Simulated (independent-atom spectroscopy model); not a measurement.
# X-ray reflectivity of La / SrTiO₃

Simulated: specular X-ray reflectivity by Parratt recursion with Névot-Croce roughness and Henke factors; no beam divergence or background; θ is the grazing angle of incidence, not 2θ. Photon energy 8047.8 eV; layers from the top.

```
 layer  density (g/cm³)  thickness (nm)  roughness of its top (nm)
    La             5.34            3.63                       0.21
SrTiO₃             5.12       substrate                       0.92
```

(θ (°), log₁₀ R): (0.100, -0.04), (0.150, -0.07), (0.200, -0.10), (0.250, -0.14), (0.300, -0.26), (0.350, -1.05), (0.400, -1.51), (0.450, -1.82), (0.500, -2.05), (0.550, -2.24), (0.600, -2.38), (0.650, -2.51), (0.700, -2.62), (0.750, -2.73), (0.800, -2.83), (0.850, -2.93), (0.900, -3.02), (0.950, -3.12), (1.000, -3.22), (1.050, -3.31), (1.100, -3.41), (1.150, -3.50), (1.200, -3.59), (1.250, -3.68), (1.300, -3.77), (1.350, -3.85), (1.400, -3.93), (1.450, -4.00), (1.500, -4.07), (1.550, -4.14), (1.600, -4.20), (1.650, -4.26), (1.700, -4.31), (1.750, -4.37), (1.800, -4.42), (1.850, -4.47), (1.900, -4.53), (1.950, -4.58), (2.000, -4.63), (2.050, -4.68)

The reflectivity stays below one half from 0.35° on. Away from its ends the grid shows no minima deeper than 0.02 in log₁₀ R, and log₁₀ R is -4.7 at 2.05°.
